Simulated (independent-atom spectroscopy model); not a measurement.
X-ray reflectivity of IrO₂ / Si

Model calculation of the specular X-ray reflectivity by Parratt recursion with Névot-Croce roughness and Henke factors; no beam divergence or background; θ is the grazing angle of incidence, not 2θ. Photon energy 6930.3 eV; layers from the top.

```
layer  density (g/cm³)  thickness (nm)  roughness of its top (nm)
 IrO₂            11.52            3.01                       0.35
   Si             2.33       substrate                       0.21
```

```
θ (°)  log₁₀ R
  0.1    -0.02
 0.15    -0.03
  0.2    -0.05
 0.25    -0.09
  0.3    -0.33
 0.35    -0.47
  0.4    -0.60
 0.45    -0.71
  0.5    -0.82
 0.55    -0.92
  0.6    -1.02
 0.65    -1.12
  0.7    -1.22
 0.75    -1.31
  0.8    -1.41
 0.85    -1.51
  0.9    -1.61
 0.95    -1.71
    1    -1.82
 1.05    -1.93
  1.1    -2.04
 1.15    -2.16
  1.2    -2.28
 1.25    -2.41
  1.3    -2.54
 1.35    -2.69
  1.4    -2.85
 1.45    -3.02
  1.5    -3.22
 1.55    -3.44
  1.6    -3.69
 1.65    -4.01
  1.7    -4.43
 1.75    -5.04
  1.8    -5.35
 1.85    -4.82
  1.9    -4.46
 1.95    -4.23
    2    -4.07
 2.05    -3.96
  2.1    -3.88
 2.15    -3.83
  2.2    -3.79
 2.25    -3.77
  2.3    -3.76
 2.35    -3.77
  2.4    -3.78
 2.45    -3.80
  2.5    -3.82
 2.55    -3.86
  2.6    -3.90
 2.65    -3.95
  2.7    -4.01
 2.75    -4.07
  2.8    -4.14
 2.85    -4.22
  2.9    -4.31
 2.95    -4.41
    3    -4.52
 3.05    -4.64
```

The reflectivity stays below one half from 0.3° on. Away from its ends the grid shows 1 minimum deeper than 0.02 in log₁₀ R, and log₁₀ R is -4.6 at 3.05°.
